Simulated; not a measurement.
The relaxed structure here is a generated cell of NbP: the first start was made by placing the elements on the sites of a structure type, and the end was not matched to a known phase here, so it may be hypothetical.

A relaxed structure of NbP. Space group Pm-3m (No. 221), CsCl type. All values below come from PBEsol (plane waves to 420 eV, PAW, scalar-relativistic).

```cif
data_NbP
_chemical_formula_sum 'P1 Nb1'
_space_group_name_H-M_alt 'P 1'
_space_group_IT_number 1
_cell_length_a 3.07917
_cell_length_b 3.07917
_cell_length_c 3.07917
_cell_angle_alpha 90.000
_cell_angle_beta 90.000
_cell_angle_gamma 90.000
loop_
_space_group_symop_operation_xyz
  'x, y, z'
loop_
_atom_site_label
_atom_site_type_symbol
_atom_site_fract_x
_atom_site_fract_y
_atom_site_fract_z
_atom_site_occupancy
P1 P 0.00000 0.00000 0.00000 1
Nb1 Nb 0.50000 0.50000 0.50000 1
```

For NbP, the volume per atom is 14.60 Å³. The band gap is no gap (metallic) and the density of states at the Fermi level is about 0.44 states/eV/atom (0.05 eV Fermi–Dirac broadening, 15×15×15 k-mesh). The shortest distances comes out as Nb–P 2.67 Å; Nb–Nb 3.08 Å; P–P 3.08 Å and the k-mesh is 15×15×15.

Band energies at high-symmetry points (eV from the Fermi level; labels of this space group; no spin-orbit coupling), from −5 eV up to 1.6 eV:

```json
[
 {"point": "Γ", "energies": "-3.38 -3.38 0.19 0.19 0.19"},
 {"point": "X", "energies": "-2.45 -2.45 -2.12"},
 {"point": "M", "energies": "-4.53 -4.53 -2.76 -0.20 -0.20"},
 {"point": "R", "energies": "–"}
]
```

No spin polarisation in the result.

The run could not lose the symmetry of its start; a randomly shaken copy of 4 atoms returns to this structure.
